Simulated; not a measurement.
# Cd₂Se₃ and its competing phases

These are results of DFT PBE, scalar-relativistic, plane waves, PAW, not measurements. Settings: cutoff 420 eV, Γ-centred meshes spaced at most about 0.3 Å⁻¹, and about 0.25 Å⁻¹ or finer for metals (2π included), Gaussian smearing. No spin polarisation.

Formation energies are uncorrected and refer to the elements' standard structures at the same level.

All energies are static (0 K, no zero-point motion). No dispersion correction is applied, so the spacing and binding between layers, chains or molecules are poorly described (Cd2Se3 P-3m1). The reference form of Se is held partly by dispersion forces, which this level lacks.

The competitors are the elements and 2 reference phases of this chemical system (from databases or known types: CdSe, CdSe2), relaxed at the same level; other known phases may be missing.

The candidate was reached from: Tb2O3 type (P-3m1).

```cif
data_structure
_symmetry_space_group_name_H-M 'P-3m1'
_symmetry_Int_Tables_number 164
_cell_length_a 4.0028
_cell_length_b 4.0028
_cell_length_c 8.7500
_cell_angle_alpha 90.000
_cell_angle_beta 90.000
_cell_angle_gamma 120.000
_cell_volume 121.41
loop_
_atom_site_label
_atom_site_type_symbol
_atom_site_symmetry_multiplicity
_atom_site_Wyckoff_symbol
_atom_site_fract_x
_atom_site_fract_y
_atom_site_fract_z
_atom_site_occupancy
Cd1 Cd 2 d 0.66667 0.33333 0.80272 1
Se1 Se 2 d 0.66667 0.33333 0.36813 1
Se2 Se 1 a 0.00000 0.00000 0.00000 1
```

The lowest competing mixture at this composition:

```csv
phase,space group,source,share of atoms,ΔE_f (eV/atom)
Se,-,element,0.2000,0.000
CdSe,F-43m (No. 216),Materials Project,0.8000,-0.633
```

Problem. What are the hull's energy here, the candidate's formation energy and its margin?

Solution. The hull lies at -0.506 eV/atom, the weighted sum of the last column. The candidate has -0.174 eV/atom, which is 0.33 eV/atom above it. The candidate matches no cell in the subsets of the Crystallography Open Database and the Materials Project at hand. A phase this far over the hull is unlikely to be made.
